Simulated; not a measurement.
One crystal and one scan (generalised stacking-fault energy along a line) at two levels, PBE (plane waves to 420 eV, PAW, scalar-relativistic) and r2SCAN (plane waves to 500 eV, PAW, scalar-relativistic), each from its own relaxed cell and on its own mesh. The cell shown is that of PBE.

NbN (rock salt) is sheared across one {110} plane: the third cell vector gains the shift, so faults repeat every 4.7 Å. The cut lies between planes 1.56 Å apart; the cell height is held.

```xyz
6
Lattice="3.1262 0.0000 0.0000 0.0000 4.4212 0.0000 1.5631 2.2106 4.6894" Properties=species:S:1:pos:R:3 pbc="T T T"
N      1.3026     1.8422     3.9078
N      1.3026     1.8422     0.7816
N      2.8657     4.0527     2.3447
Nb     1.3026     4.0527     3.9078
Nb     1.3026     4.0527     0.7816
Nb     2.8657     1.8422     2.3447
```

In-plane vectors a = (3.126, 0.000) Å, b = (0.000, 4.421) Å, area 13.82 Å². The shift is s times the vector a (length 3.126 Å), so s = 1 restores the start. Atoms relax along the normal only. γ = [E(shift) − E(0)] / area.

E is the zero-smearing estimate. NbN is run without spin polarisation. NbN was relaxed with its symmetry unable to fall. The PAW data are the program's earlier set. This is a high-temperature form of NbN. Faults lie only 4.7 Å apart, and holding the cell height raises γ above its relaxed value. Some relaxations began with atoms very close together and may have settled on another branch. With partly filled bands, the k mesh leaves noise in γ, roughly 0.02 J/m² as judged from a few cases. Percentages come from the unrounded values. Both scans cover s from 0.000 to 0.917.

Results of PBE:

| Item | Value |
|---|---|
| Lattice constant a (Å) | 4.421 |
| Highest computed γ on the line (J/m²) | 2.19 |
| Steepest slope dγ/d(shift) before the first maximum (spline) (GPa) | 27 |
| Position of the highest point | s = 0.500 |
| Local minima between the ends | no computed point is one |

What does r2SCAN give for the same quantities?


```
quantity                                                            r2SCAN     PBE − r2SCAN
------------------------------------------------------------------  ------  ---------------
Lattice constant a (Å)                                               4.412  +0.009 (+0.2 %)
Highest computed γ on the line (J/m²)                                 2.26     -0.07 (-3 %)
Steepest slope dγ/d(shift) before the first maximum (spline) (GPa)      29        -2 (-5 %)
```

PBE gives the higher value for: lattice constant a. PBE gives the lower value for: highest computed γ on the line. Both give the same position of the highest point: s = 0.500.

(The slope of γ gives the shear force per area between the displaced halves; near zero shift its curvature is an elastic stiffness.)
